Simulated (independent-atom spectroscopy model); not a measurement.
**Angle-resolved photoemission from 0.65 nm SiO₂ on GaN**

Calculated: angle-resolved photoelectron peak ratio of a uniform film on a substrate, with effective attenuation lengths from TPP-2M inelastic mean free paths (nominal band gaps) corrected for elastic scattering by the single-scattering albedo, Dirac-Hartree-Slater cross sections, magic-angle geometry in the dipole approximation. Angles are from the surface normal. Film SiO₂ (1.98 g/cm³) on GaN (6.15 g/cm³), photon energy 1486.7 eV, peaks O 1s (film) and Ga 2p3/2 (substrate).

Attenuation lengths: 2.68 nm for the film peak in the film, 1.23 nm for the substrate peak in the film and 0.707 nm in the substrate.

The ratio is R = R∞·[1 − exp(−d/(L_f cos θ))]/exp(−d/(L_s cos θ)), with L_f and L_s the first two lengths and R∞ = 0.4647 the ratio of the bulk signals, which holds the third.

```
emission angle (°)  film/substrate ratio
                 0                 0.170
                10                 0.174
                20                 0.186
                30                 0.209
                40                 0.252
                45                 0.285
                50                 0.333
                55                 0.403
```
